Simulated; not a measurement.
# ZnS with Cs replacing Zn: gradients before and after relaxing the atoms

Start: a supercell of ZnS (space group P6_3mc) built from an entry of the Crystallography Open Database (COD), with all atoms left at the host's positions.

```cif
data_CsZn15S16
_symmetry_space_group_name_H-M 'P3m1'
_symmetry_Int_Tables_number 156
_cell_length_a 7.6454
_cell_length_b 7.6454
_cell_length_c 12.5200
_cell_angle_alpha 90.000
_cell_angle_beta 90.000
_cell_angle_gamma 120.000
loop_
_atom_site_label
_atom_site_type_symbol
_atom_site_symmetry_multiplicity
_atom_site_Wyckoff_symbol
_atom_site_fract_x
_atom_site_fract_y
_atom_site_fract_z
Zn1 Zn 3 d 0.8333 0.6667 0.0000
Zn3 Zn 1 b 0.3333 0.6667 0.0000
Zn5 Zn 3 d 0.8333 0.6667 0.5000
Zn7 Zn 1 b 0.3333 0.6667 0.5000
Cs Cs 1 a 0.0000 0.0000 0.2500
Zn10 Zn 3 d 0.0000 0.5000 0.2500
Zn13 Zn 3 d 0.1667 0.8333 0.7500
Zn16 Zn 1 c 0.6667 0.3333 0.7500
S17 S 3 d 0.8333 0.6667 0.1875
S19 S 1 b 0.3333 0.6667 0.1875
S21 S 3 d 0.8333 0.6667 0.6875
S23 S 1 b 0.3333 0.6667 0.6875
S25 S 1 a 0.0000 0.0000 0.4375
S26 S 3 d 0.0000 0.5000 0.4375
S29 S 3 d 0.1667 0.8333 0.9375
S32 S 1 c 0.6667 0.3333 0.9375
```

One atom of each set is listed.

All values are calculated (DFT, PBE, plane waves and PAW, scalar-relativistic, 420 eV cutoff, Γ-centred 3×3×2 k-points, Fermi–Dirac smearing 0.01 eV, cell charge -1), not measured.

The largest force at the start is 7.6 eV/Å. Relaxing the ions at fixed cell moves them by 1.257 Å at most (atom 25, S) and 0.294 Å rms.

| site | moved (Å) | first shell before | first shell after | V_zz before (10²¹ V/m²) | η before |
| --- | --- | --- | --- | --- | --- |
| Zn1 | 0.146 | 4 S at 2.34–2.35 Å | 4 S at 2.24–2.33 Å | -1.05 | 0.74 |
| Zn3 | 0.003 | 4 S at 2.34–2.35 Å | 4 S at 2.33–2.35 Å | -0.054 | 0.00 |
| Zn7 | 0.135 | 4 S at 2.34–2.35 Å | 4 S at 2.35–2.36 Å | 0.55 | 0.00 |
| Cs | 0.710 | 4 S at 2.34–2.35 Å | 4 S at 2.89–2.92 Å | -2.31 | 0.00 |
| Zn10 | 0.205 | 4 S at 2.34–2.35 Å | 4 S at 2.27–2.44 Å | 1.42 | 0.61 |
| Zn13 | 0.066 | 4 S at 2.34–2.35 Å | 4 S at 2.33–2.35 Å | 0.25 | 0.50 |
| S17 | 0.285 | 3 Zn at 2.34–2.35 Å, 1 Cs at 2.34 Å | 3 Zn at 2.24–2.27 Å | -9.66 | 0.13 |
| S19 | 0.011 | 4 Zn at 2.34–2.35 Å | 4 Zn at 2.33–2.36 Å | 1.08 | 0.00 |
| S21 | 0.145 | 4 Zn at 2.34–2.35 Å | 4 Zn at 2.26–2.34 Å | -0.99 | 0.25 |
| S25 | 1.257 | 3 Zn at 2.34 Å, 1 Cs at 2.35 Å | 3 Zn at 2.33 Å; also 1 Cs at 2.89 Å | -8.28 | 0.00 |
| S26 | 0.101 | 4 Zn at 2.34–2.35 Å | 4 Zn at 2.36–2.44 Å | 0.42 | 0.02 |
| S29 | 0.089 | 4 Zn at 2.34–2.35 Å | 4 Zn at 2.33–2.35 Å | -0.67 | 0.52 |
| S32 | 0.007 | 4 Zn at 2.34–2.35 Å | 4 Zn at 2.22–2.30 Å | 0.071 | 0.00 |

Problem. How do the gradients change?

Solution. 

```csv
site,V_zz after,η after,change of V_zz
Zn1,-1.74,0.83,-0.69
Zn3,-1.02,0.00,-0.96
Zn7,0.45,0.00,-0.10
Cs,-22.6,0.00,-20.32
Zn10,4.93,0.31,+3.51
Zn13,1.14,0.51,+0.89
S17,-12.38,0.02,-2.72
S19,0.59,0.00,-0.49
S21,-2.79,0.27,-1.80
S25,-12.79,0.00,-4.51
S26,-1.05,0.51,–
S29,0.68,0.16,–
S32,-2.60,0.00,-2.67
```

The largest change of V_zz along a kept axis is on Cs, from -2.31 to -22.6. Small gradients that grow severalfold: Zn13 (0.25 to 1.14), S32 (0.071 to -2.60), Zn3 (-0.054 to -1.02). On Zn10, Zn13 V_xx and V_yy change places (or their axes turn by over 50°), so the two values of η hide a larger change. V_zz changes sign on S32 (same axis), S23 (same axis) (not all in the table). On S29, S26 the largest principal value lies along another axis in the second run, so the two V_zz can't be compared directly. The table leaves out 3 of the 16 sites, with |V_zz| up to 3.10; their tensors move by 2.87 at most along any direction. The statements above cover all sites. The host's own positions weren't relaxed first, so part of the change far from the defect can be the host's relaxation.

The defect repeats with the cell of 32 atoms, so it feels its images: sites between two images don't show the values beside a lone defect, and zeros or small values of η there can come from the images' arrangement. S and Zn carry a gradient in the pure host already, so the values there aren't the defect's effect alone. A uniform background compensates the cell's charge.
Before: Without spin–orbit coupling (the program notes it for Cs) the gradients can shift by some per cent, and by up to a factor of two, as the program warns. With a gap of 0.4 eV on this mesh, small gradients can still move by 0.1 × 10²¹ V/m² or more as the k-mesh gets denser. The cell keeps the host's lattice, where the PBE pressure is 8 GPa (in a charged cell this depends on the convention for the mean potential). The neighbours have not yet relaxed around the defect (largest force 7.6 eV/Å), so the values at and beside it are those of a strained start, not of the defect in a real crystal.
After: The relaxation keeps the site symmetry 3m of the start, so the impurity can move only along its axis; a start off the site could end lower. Without spin–orbit coupling (the program notes it for Cs) the gradients can shift by some per cent, and by up to a factor of two, as the program warns. The cell keeps the host's lattice, where the PBE pressure is 5 GPa (in a charged cell this depends on the convention for the mean potential).

Run times: of two timed runs behind this (inputs of 32 atoms), the shorter took 1.9 min of wall time and the longer 10 min, on one thread of Arm Neoverse V2. Launch command: `dft run input.yaml --threads 1 --pin off --max-ram 3072MiB --backend cpu --events-out ev --progress --plain --runs-dir out`. The machines were shared, so the times are rough. The program was a development build.
